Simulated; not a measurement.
Input file for the program:

Input:
```yaml
crystal:
  lattice:
    - [0.0, 3.3495338249, 3.3495338249]
    - [3.3495338249, 0.0, 3.3495338249]
    - [3.3495338249, 3.3495338249, 0.0]
  atoms:
    - { symbol: Rb, position: [0.0, 0.0, 0.0] }
    - { symbol: Cl, position: [0.5, 0.5, 0.5] }
kpoints:
  mp_grid: { grid: [7, 7, 7] }
  band_path:
    path:
      - [[0.0, 0.0, 0.0], [0.5, 0.0, 0.5], [0.625, 0.25, 0.625]]  # Γ-X-U
      - [[0.375, 0.375, 0.75], [0.0, 0.0, 0.0], [0.5, 0.5, 0.5], [0.5, 0.25, 0.75], [0.5, 0.0, 0.5]]  # K-Γ-L-W-X
      - [VBM, CBM]
    npoints: 18
basis: { xc_grid: 2 }
hamiltonian:
  xc: pbe
  pseudopotentials: { kind: paw }
scf:
  n_extra_bands: 8
  convergence: { dr2_threshold: 0.0000000001 }
  occupations: { method: fixed }
checkpoint: { write: static.run }
output:
  forces: true
  stress: true
  eigenvalues: true
  cutoff_correction: 700 eV
  dos:
    e_range: [-15.0, 12.0]
    de: 0.05
    nscf_kmesh: { grid: [11, 11, 11] }
    projected: { site_lists: { cell: [Cl, Rb] } }
```

Output (shortened):

```
Pseudopotential: Rb, paw, valence charge 9
Pseudopotential: Cl, paw, valence charge 7
Functional definition: PBE
Crystal: 2 atoms, lattice volume = 75.159 Å³
Basis set: ecut = 420 eV, 1459 PW (Γ), exchange–correlation on 64×64×64 points (8 copies of the dense FFT grid, shifted against one another)
Bands: 16, of which v1, the nominal top of the filled ones, is band 8 counted from 1 (7 counted from 0)
Symmetry: 48 space group operations
Space group: Fm-3m (ITA 225), of the structure as read, at distance tolerance 4.2e-5 Å
k-points: 20 of 343
SCF iter   1: F=—  HF=-4350.764788 eV  |F-HF|=—  |Δ(HF+E_count)|=         —  Δρ=1.41e-4  dr2=1.98e-5  ethr=1.77e-3  ⟨swp⟩=6.7  Hψ=1635  notcnv=0  defer=118
preconditioner: auto → none
SCF iter   2: F=—  HF=-4350.765067 eV  |F-HF|=—  |Δ(HF+E_count)|=   2.79e-4  Δρ=7.97e-5  dr2=7.09e-6  ethr=1.24e-7  ⟨swp⟩=3.1  Hψ=832  notcnv=0  defer=118
SCF iter   3: F=—  HF=-4350.765099 eV  |F-HF|=—  |Δ(HF+E_count)|=   3.26e-5  Δρ=7.31e-5  dr2=6.31e-6  ethr=4.43e-8  ⟨swp⟩=2.0  Hψ=460  notcnv=0  defer=118
SCF iter   4: F=—  HF=-4350.765100 eV  |F-HF|=—  |Δ(HF+E_count)|=   5.40e-7  Δρ=1.34e-5  dr2=1.42e-7  ethr=3.94e-8  ⟨swp⟩=2.0  Hψ=334  notcnv=0  defer=111
SCF iter   5: F=—  HF=-4350.765101 eV  |F-HF|=—  |Δ(HF+E_count)|=   7.61e-7  Δρ=6.97e-6  dr2=5.06e-8  ethr=8.89e-10  ⟨swp⟩=2.5  Hψ=389  notcnv=0  defer=90
SCF iter   6: F=—  HF=-4350.765101 eV  |F-HF|=—  |Δ(HF+E_count)|=   1.05e-8  Δρ=2.41e-6  dr2=5.72e-9  ethr=3.16e-10  ⟨swp⟩=2.0  Hψ=336  notcnv=0  defer=90
SCF iter   7: F=—  HF=-4350.765101 eV  |F-HF|=—  |Δ(HF+E_count)|=   1.58e-9  Δρ=6.17e-7  dr2=4.02e-10  ethr=3.57e-11  ⟨swp⟩=2.1  Hψ=338  notcnv=0  defer=90
SCF iter   8: F=-4350.765101 eV  HF=-4350.765101 eV  |F-HF|=3.64e-12  |Δ(HF+E_count)|=  1.23e-10  Δρ=7.97e-8  dr2=7.03e-12  ethr=1.00e-12  ⟨swp⟩=12.1  Hψ=2129  notcnv=0
SCF 1 converged in 8 iterations: F = -4350.765101 eV  dr2 = 7.03e-12
NSCF: frozen V_eff on 16 k-points
NSCF: frozen V_eff on 14 k-points
NSCF: frozen V_eff on 3 k-points
NSCF: frozen V_eff on 2 k-points
NSCF: frozen V_eff on 2 k-points
NSCF: frozen V_eff on 2 k-points
NSCF: frozen V_eff on 129 k-points
NSCF: frozen V_eff on 56 k-points
SCF converged after 8 iterations
Free energy (F): -4350.765101 eV
Harris-Foulkes:  -4350.765101 eV  (|F-HF|=3.64e-12)
Internal energy: -4350.765101 eV  (E = F + TS)
E sigma→0 (E₀):  -4350.765101 eV
Estimated correction to a cutoff of 700 eV: -0.000098 eV
Fermi energy:    0.661794 eV
--- Per-component energies (eV) ---
  E_band       = -112.101156
  E_kinetic    = 354.425416
  E_local      = -831.069011  (includes V_loc(G=0)·N_el)
  E_nonlocal   = 201.511817
  E_hartree    = 228.520827
  E_xc         = -238.684109
  E_vxc        = -260.146100  (∫ρ·V_xc dr)
  E_paw        = -3277.314694  (= ΣΔE_a)
  E_vpaw       = -33.864981  (= ΣTr[D̂ρ^β])
  E_aug_tail   = 0.000089  (compensation charges beyond the density's cutoff)
  E_ewald      = -788.155436
  E_smearing   =  0.000000  (= −TS)
  E_closure    =  0.000000  (closes the sum)
  Σ components = -4350.765101   (vs F -4350.765101, Δ=0.00e0)
  [band-id]    e_kinetic+e_local+e_nonlocal+2·e_hartree+e_vxc+e_vpaw+e_augmentation_tail = -112.101117   (vs E_band -112.101156, Δ=3.91e-5)
--- Forces (eV/Å), atoms counted from 1 ---
  atom   1  Rb     0.00000000     0.00000000     0.00000000
  atom   2  Cl     0.00000000     0.00000000     0.00000000
  max |Σ_I F_I| component: 0.0 eV/Å
--- Stress (GPa, compression-positive) ---
        0.000025       0.000000       0.000000
        0.000000       0.000025       0.000000
        0.000000       0.000000       0.000025
  P = ⅓ Tr σ = 0.0000 GPa (0.000 kbar)
--- Band table (eV; the first three rows and the last of 20) ---
  k-point 0: bands = ["-23.3917", "-11.2895", "-7.4375", "-7.4375", "-7.4375", "0.6618", "0.6618", "0.6618", "5.4961", "8.6064", "8.6064", "8.6064", "9.5446", "9.5446", "12.5574", "17.0448"]
  k-point 1: bands = ["-23.3894", "-11.2985", "-7.4396", "-7.4396", "-7.4345", "0.4840", "0.6035", "0.6035", "5.9372", "8.4608", "8.8461", "8.8461", "9.8193", "9.8193", "13.3211", "15.5867"]
  k-point 2: bands = ["-23.3844", "-11.3185", "-7.4444", "-7.4444", "-7.4281", "0.1435", "0.4779", "0.4779", "6.9898", "8.3574", "9.5254", "9.5254", "10.5535", "10.5535", "13.6043", "14.5024"]
  k-point 19: bands = ["-23.3764", "-11.2773", "-7.5922", "-7.5487", "-7.4373", "0.2428", "0.4088", "0.4337", "7.9718", "8.6029", "9.7113", "9.9173", "11.6817", "11.7479", "12.7297", "13.0979"]
```

Cost: roughly 12 core-seconds on shared cores.

Symmetry was held in the PBE relaxation. Spin–orbit coupling is left out wherever it is not named.

Potentials: the later of the program's two PAW sets.

The program is a plane-wave DFT code.
